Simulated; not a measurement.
## From formation energies to a reaction energy: MgZn2O3

These are results of an electronic-structure code, DFT PBE, scalar-relativistic, plane waves, PAW, not measurements. Settings: cutoff 420 eV, Γ-centred meshes spaced at most about 0.3 Å⁻¹, and about 0.25 Å⁻¹ or finer for metals (2π included), Gaussian smearing. No spin polarisation.

The zero of energy is the elements' standard structures at the same level (O₂ as a molecule); no fitted shifts are applied.

All energies are static (0 K, no zero-point motion).

A trial structure of MgZn2O3 (reached from: random cell; relaxed: space group P4/mmm (No. 123), a = 4.498 Å, c = 3.810 Å) has a formation energy of -1.465 eV/atom. At its composition the lowest mixture among the elements and 18 reference phases computed alike (known compounds that weren't computed, and may change it: Mg21Zn25, Mg4Zn7) consists of these:

| phase | source | ΔE_f (eV/atom) |
| --- | --- | --- |
| MgO (Fm-3m) | Materials Project | -2.685 |
| ZnO (P6_3mc) | COD | -1.424 |

Question: Write the balanced decomposition and find its energy per atom, per formula unit and per mole of formula units.

Answer: Balancing Mg, Zn and O gives MgZn2O3 → MgO + 2 ZnO. The left side holds 6 atoms, and the products take 2/6 (MgO) and 4/6 (ZnO) of them. The mixture therefore lies at 2/6 × (-2.685) + 4/6 × (-1.424) = -1.844 eV/atom. The reaction energy is -1.844 − (-1.465) = -0.379 eV/atom. Times 6 atoms that is -2.274 eV per MgZn2O3, and times 96.485 it is -219 kJ per mole of MgZn2O3. Decomposition is downhill, so the trial structure is unstable against this mixture.
